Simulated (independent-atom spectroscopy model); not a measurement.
Calculated thin-foil intensities (RBEB ionisation, xraylib yields and rates) for an ideal detector. Only a fixed set of main lines is modelled (Kα, Kβ; from Sc Lℓ, Lη, Lα, Lβ1-4,6,15, Lγ1-3; from Gd Mα and Mβ, which are rough), and Siegbahn partners within 80 eV are merged at their weighted mean. Lines under 0.5 % are left out. Conditions: 300 keV beam, spectrum up to 40 keV.

Q: Every element of the compound shows at least one peak. Which elements are present, and in what ratio?

```
energy (keV)  relative intensity
       0.525                25.4
       3.485                 3.6
       3.780                 1.2
       3.936                94.3
       4.221                42.5
       4.292                17.5
       4.371                0.76
       4.508                13.2
       4.803                 6.1
       5.065                 3.8
       5.177                 4.1
       5.817                 1.2
       5.843               100.0
       6.438                 6.7
       6.457                44.6
       6.571                 9.7
       6.617                0.95
       6.844                16.7
       7.484                 7.7
       7.784                 3.9
      28.317                 9.7
      28.612                18.0
      32.276                 5.2
      33.047                 1.0
```

In this model the signal per atom, relative to the largest, is 0.508 for the peak at 0.525, 0.943 for the peak at 3.936, 1.00 for the peak at 5.843.

A: Eu₂I₂O. Assignments: 0.525 O Kα1,2, 3.485 I Lℓ, 3.780 I Lη, 3.936 I Lα1,2, 4.221 I Lβ1, 4.292 I Lβ3,4, 4.371 I Lβ6, 4.508 I Lβ2,15, 4.803 I Lγ1, 5.065 I Lγ2,3, 5.177 Eu Lℓ, 5.817 Eu Lη, 5.843 Eu Lα1,2, 6.438 Eu Lβ4, 6.457 Eu Lβ1, 6.571 Eu Lβ3, 6.617 Eu Lβ6, 6.844 Eu Lβ2,15, 7.484 Eu Lγ1, 7.784 Eu Lγ2,3, 28.317 I Kα2, 28.612 I Kα1, 32.276 I Kβ1,3, 33.047 I Kβ2. Intensity over signal per atom gives O 25.4/0.508 ≈ 50, I 94.3/0.943 ≈ 100, Eu 100.0/1.00 ≈ 100, in the ratio 1 : 2 : 2.
